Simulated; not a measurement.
InN:
```
InN
1.0
    0.00000     2.31921     2.31921
    2.31921     0.00000     2.31921
    2.31921     2.31921     0.00000
In N
1 1
Direct
  0.50000   0.50000   0.50000
  0.00000   0.00000   0.00000
```

Relaxed with HSE06. Special points in fractions of this cell's reciprocal vectors: Γ (0.000, 0.000, 0.000); X (0.500, 0.000, 0.500); U (0.625, 0.250, 0.625); K (0.375, 0.375, 0.750); L (0.500, 0.500, 0.500); W (0.500, 0.250, 0.750).

Question: List the band energies nearest the valence-band maximum at these points for the unnamed program at the HSE06 level (PAW).

Answer: In eV from the valence-band maximum; about four levels below and three above (degenerate sets whole), none deeper than 8.9 eV; … stands for higher levels left out; points with the same levels are listed once.

```csv
k,below,above
Γ,-0.89 -0.89 -0.89,1.05 13.64 …
X,-6.31 -2.86 -2.86,1.79 8.97 …
U,-5.37 -4.95 -1.87,4.20 8.88 …
L,-7.23 0.00 0.00,4.26 9.48 …
W,-4.65 -4.65 -3.84,5.84 …
```

Space group Fm-3m (rock salt). This is a known high-pressure phase of the composition, computed here at zero pressure and temperature. The HSE06 relaxation kept the symmetry of its start; its stability against distortions is not shown here. The hybrid was solved on a coarse mesh, the path and, where they were found, the r²SCAN edge points; its band edges are the extreme levels among these. Scalar-relativistic: spin–orbit coupling is off unless named, which matters more the heavier the elements.

Potentials: the later of the program's two PAW sets.
